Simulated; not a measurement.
A starting guess for Co2SiB2:

```
CELL_PARAMETERS angstrom
      1.42060    -5.37080     0.00000
      1.42060     5.37080     0.00000
      0.00000     0.00000     2.81400
ATOMIC_POSITIONS crystal
  Si 0.00000 0.00000 0.00000
  Co 0.35307 0.64693 0.50000
  Co 0.64693 0.35307 0.50000
  B  0.20579 0.79421 0.00000
  B  0.79421 0.20579 0.00000
```

Spin-polarised; directions of the starting spins, atom by atom: 0 ↑ ↑ 0 0.

### Question
What pressure and largest force component does PBE in a plane-wave PAW code find here?

### Answer
7.4 GPa and 1.50 eV/Å.

### Question
Cell and atoms are relaxed under the start's symmetry. What changes?

### Answer
The volume grows by 0.1 % and the energy changes by -54 meV/atom; space group Cmmm. Structure at the end of this first relaxation, on a coarse k-mesh:
```
CELL_PARAMETERS angstrom
      1.50428    -5.23180     0.00000
      1.50428     5.23180     0.00000
      0.00000     0.00000     2.73208
ATOMIC_POSITIONS crystal
  Si 0.00000 0.00000 0.00000
  Co 0.36394 0.63606 0.50000
  Co 0.63606 0.36394 0.50000
  B  0.20648 0.79352 0.00000
  B  0.79352 0.20648 0.00000
```

The start of the workflow was typed in or built on a structure type; neither database checked (COD, Materials Project) lists it. Its standing as an ambient phase is unchecked. Symmetry was held in the PBE relaxation; whether a distortion lowers the energy is not shown. The workflow began spin-polarised and lost its moments.

Potentials: the earlier of the program's two PAW sets.
